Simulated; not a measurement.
ScPt3 (Cu3Au type, Pm-3m) under volume change, PBE (plane waves, PAW), scaled uniformly.

```csv
V (Å³/atom),E − E(relaxed) (meV/atom),P (GPa)
14.612,98.4,24.00
15.094,(withheld),(withheld)
15.576,9.6,6.59
16.057,0.0,0.00
16.539,8.5,-5.48
17.021,(withheld),(withheld)
17.502,67.9,-13.78
```

**Question.** Complete the blanks.

**Answer.** 
- 15.094, E − E(relaxed) (meV/atom): 41.0
- 15.094, P (GPa): 14.51
- 17.021, E − E(relaxed) (meV/atom): 32.0
- 17.021, P (GPa): -10.01

**Question.** What does a third-order Birch–Murnaghan fit give for V₀, B₀ and B′?

**Answer.** V₀ = 16.06 Å³/atom, B₀ = 200 GPa, B′ = 5.1.

The workflow started from an entry of the Crystallography Open Database (COD). Its standing as an ambient phase is unchecked. The PBE relaxation kept the symmetry of its start; its stability against distortions is not shown here. The run is not spin-polarised. Scalar-relativistic: spin–orbit coupling is off unless named, which matters more the heavier the elements.

Potentials: the later of the program's two PAW sets.
